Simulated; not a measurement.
An input:

Input:
```yaml
crystal:
  lattice:
    - [-3.4333897482, 3.4333897482, 3.4333897482]
    - [3.4333897482, -3.4333897482, 3.4333897482]
    - [3.4333897482, 3.4333897482, -3.4333897482]
  atoms:
    - { symbol: Li, position: [0.0001197659, 0.5, 0.0] }
    - { symbol: Li, position: [0.5, 0.0, 0.5001197659] }
    - { symbol: Li, position: [0.0, 0.0001197659, 0.5] }
    - { symbol: Li, position: [0.9998802341, 0.9998802341, 0.9998802341] }
    - { symbol: Li, position: [0.4998802341, 0.4998802341, 0.4998802341] }
    - { symbol: Li, position: [0.0, 0.5001197659, 0.5] }
    - { symbol: Li, position: [0.5, 0.0, 0.0001197659] }
    - { symbol: Li, position: [0.5001197659, 0.5, 0.0] }
kpoints:
  mp_grid: { grid: [9, 9, 9] }
  band_path:
    path:
      - [[0.0, 0.0, 0.0], [0.5, -0.5, 0.5], [0.0, 0.0, 0.5], [0.0, 0.0, 0.0], [0.25, 0.25, 0.25], [0.5, -0.5, 0.5]]  # Γ-H-N-Γ-P-H
      - [[0.25, 0.25, 0.25], [0.0, 0.0, 0.5]]  # P-N
    npoints: 18
basis: { xc_grid: 2 }
hamiltonian:
  xc: pbesol
  pseudopotentials: { kind: paw }
scf:
  n_extra_bands: 16
  convergence: { dr2_threshold: 0.0000000001 }
  occupations: { method: gaussian, width: 0.1 }
checkpoint: { write: metal.run }
output:
  forces: true
  stress: true
  eigenvalues: true
  cutoff_correction: 700 eV
  dos:
    e_range: [-15.0, 12.0]
    de: 0.05
    nscf_kmesh: { grid: [13, 13, 13] }
    projected: { site_lists: { cell: [Li] } }
```

Problem. How many symmetry operations and irreducible k-points will the run report?

Solution. 24 operations, 35 of 729 k-points.

Problem. With a cutoff of 420 eV, how many plane waves at Γ?

Solution. 3103.

It took very roughly 50 core-seconds on shared server cores.

Space group I-43d as run: an eight-atom cell with its atoms very slightly off the sites of bcc Li (W type, Im-3m). The PBEsol relaxation kept the symmetry of its start; of distortions, only those at the zone centre were tested. Point labels and valley counts follow the cell and symmetry of the run, lower than that of ideal bcc.

Potentials: the later of the program's two PAW sets.

The program is a plane-wave DFT code.
